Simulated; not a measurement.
Phonons of ZnSnO3 (LiNbO3 type, space group R3c) at Γ.

ZnSnO3 (LiNbO3 type, space group R3c)

```
ZnSnO3
1.0
    2.67093     1.54206     4.73645
   -2.67093     1.54206     4.73645
    0.00000    -3.08413     4.73645
Zn Sn O
2 2 6
Direct
  0.29375   0.29375   0.29375
  0.79375   0.79375   0.79375
  0.01220   0.01220   0.01220
  0.51220   0.51220   0.51220
  0.72372   0.11700   0.40362
  0.40362   0.72372   0.11700
  0.11700   0.40362   0.72372
  0.90362   0.61700   0.22372
  0.22372   0.90362   0.61700
  0.61700   0.22372   0.90362
```

These are PBE (plane waves to 420 eV, PAW, scalar-relativistic) values and carry that method's errors. DFPT wavenumbers on a 6×6×6 k mesh, in cm⁻¹; i marks imaginary ones, q is in fractions of the reciprocal vectors of the cell shown, and the three acoustic modes at Γ are left out. The non-analytic (LO-TO) term is not included, so polar modes at Γ have their transverse values. ZnSnO3 was placed on the LiNbO3 prototype, a polar phase known from high-pressure synthesis; the cell shown is the relaxed one, not a measured one. ZnSnO3 was relaxed with its symmetry unable to fall.

| q | wavenumbers (cm⁻¹) |
|---|---|
| Γ | 99, 120, 143 (×2), 180 (×2), 205 (×2), 218, 240 (×2), 254, 276 (×2), 372, 383 (×2), 438, 447 (×2), 485 (×2), 500, 539, 599 (×2), 642 |

The structure shows no imaginary mode at these points (lowest 99 cm⁻¹ at Γ); other wave vectors were not tested.

Highest mode: 642 cm⁻¹ at Γ.
